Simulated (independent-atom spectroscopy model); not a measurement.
Ce₂MnN₃: microprobe k-ratios

Material: Ce₂MnN₃, density 7.784 g/cm³ (from a cell in the Crystallography Open Database). k-ratios are calculated against notional pure-element standards by Monte Carlo with 8000 tracks; absorption is included, secondary fluorescence is not, and H to Be give no line. Absorption of lines under 1 keV comes from tables that are poor there, so their k-ratios are uncertain by tens of per cent; lines near an edge of the matrix are ill-defined too.

Beam 10 keV at normal incidence, take-off angle 40°.

| line | mass share (%) | k-ratio | k / mass fraction | escaping fraction | mean depth (nm) |
| --- | --- | --- | --- | --- | --- |
| Ce Lα | 74.3 | 0.671 | 0.90 | 0.98 | 78 |
| Mn Kα | 14.6 | 0.161 | 1.11 | 0.97 | 69 |
| N Kα | 11.1 | 0.0955 | 0.86 | 0.46 | 130 |

Run: 0.61 s of CPU time on 1 thread of Intel(R) Xeon(R) Processor @ 2.60GHz (shared host), peak memory 0.87 GiB. The time includes the standards where they had not yet been cached.
